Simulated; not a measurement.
Polymorphs of LaN, each relaxed with plane-wave PAW r²SCAN:

A: P4/nmm, a = 4.4434 Å, b = 4.4434 Å, c = 3.6972 Å, α = 90.00°, β = 90.00°, γ = 90.00°

B: zinc blende (F-43m), a = b = c = 5.605 Å, α = β = γ = 90.00°

C: P6_3mc, a = 4.157 Å, b = 4.157 Å, c = 5.859 Å, α = 90.00°, β = 90.00°, γ = 120.00°

D: CsCl type (Pm-3m), a = 3.166 Å, b = 3.166 Å, c = 3.166 Å, α = 90.00°, β = 90.00°, γ = 90.00°

E: Pnma, a = 10.605 Å, b = 3.755 Å, c = 3.754 Å, α = β = γ = 90.00°

Q: Put the candidates in order of energy per atom at 0 K, lowest first, for r²SCAN.

A: E (+0 meV/atom), C (+15 meV/atom), B (+81 meV/atom), A (+117 meV/atom), D (+588 meV/atom)

Q: Give each one's gap.

A: A 1.86 eV; B 1.51 eV; C 1.44 eV; D no gap; E 0.27 eV.

Typed or built starts: B; D; E. E relaxed almost to the rock-salt structure, LaN's known ambient phase, so its place and gap are in effect those of rock salt, not of a distinct Pnma polymorph. Standing as an ambient phase not checked: A; C. Unstable at this level: A; D. All cells were relaxed under the symmetry of their starts (and spin orders); stability against distortions was not tested throughout. Scalar-relativistic: spin–orbit coupling is off unless named, which matters more the heavier the elements.

Energies hold the estimated change up to a 700 eV cutoff; steps of a few meV lie near the error of the meshes.

Potentials: the later of the program's two PAW sets.
